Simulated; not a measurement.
Energies of structures of Lu at several levels, each column relative to the first row (P6₃/mmc, hP2, hcp (Mg type)), in eV/atom. Geometries are relaxed with PBEsol (plane waves to 420 eV, PAW, scalar-relativistic) unless a column says relaxed; all runs are the program, PAW (cutoffs: r2SCAN on this geometry 500 eV). Columns compare only within themselves.

| structure | PBEsol | r2SCAN on this geometry |
|---|---|---|
| P6₃/mmc, hP2, hcp (Mg type) | 0.00 | 0.00 |
| Fm-3m, cF4, fcc (Cu type) | +0.04 | +0.06 |
| Im-3m, cI2, bcc (W type) | +0.15 | +0.11 |

At r2SCAN on this geometry the lowest of those computed is still P6₃/mmc, hP2, hcp (Mg type).

Each run could gain symmetry but not lose that of its start, so entries can be saddle points. From databases, or of a type measured for this composition: P6₃/mmc, hP2, hcp (Mg type); the others are generated cells (placed on structure types, drawn at random, substituted or restacked) that were not matched to a known phase here. Static energies at zero pressure. No spin polarisation in the result.
